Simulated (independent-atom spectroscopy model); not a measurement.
Calculated for a thin film: kinematic factor at the mean atomic weight, Rutherford cross section in the laboratory frame with L'Ecuyer screening, area = atoms × cross section. Energy loss, isotope splitting and nuclear resonances are left out, resolution is ideal, and atoms about as light as the ion give no peak. Conditions: 0.1 MeV ¹H ions, scattering angle 120°.

Q: Which composition gives this spectrum?

| energy (keV) | relative intensity |
| --- | --- |
| 82.8 | 30.3 |
| 90.7 | 26.4 |
| 94.4 | 100.0 |

In this model the signal per atom, relative to the largest, is 0.114 for the peak at 82.8, 0.397 for the peak at 90.7, 1.00 for the peak at 94.4.

A. Cr₂PO₅
B. Cr₃P₂O₈
C. CrP₂O₇
D. CrPO₄

A: B. Assignments: 82.8 O, 90.7 P, 94.4 Cr. Intensity over signal per atom gives O 30.3/0.114 ≈ 270, P 26.4/0.397 ≈ 67, Cr 100.0/1.00 ≈ 100, in the ratio 8 : 2 : 3.
